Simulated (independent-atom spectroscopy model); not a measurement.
## Microprobe k-ratios of CrAgP₂S₆

Material: CrAgP₂S₆, density 3.202 g/cm³ (from a DFT-relaxed cell). Simulated microprobe data: single-scattering Monte Carlo (8000 tracks, Dirac elastic cross sections, Joy-Luo stopping), k-ratios against notional pure-element standards, absorption on the way out, no fluorescence or Coster-Kronig feeding. H to Be give no line.

Beam 15 keV at normal incidence, take-off angle 40°.

```tsv
line	mass share (%)	k-ratio	k / mass fraction	escaping fraction	mean depth (nm)
Cr Kα	12.6	0.113	0.90	0.93	430
Ag Lα	26.0	0.198	0.76	0.79	500
P Kα	15.0	0.139	0.93	0.83	530
S Kα	46.4	0.430	0.93	0.82	520
```

Run: 0.69 s of CPU time on 1 thread of Intel(R) Xeon(R) Processor @ 2.60GHz (shared host), peak memory 0.87 GiB. The time includes the standards where they had not yet been cached.
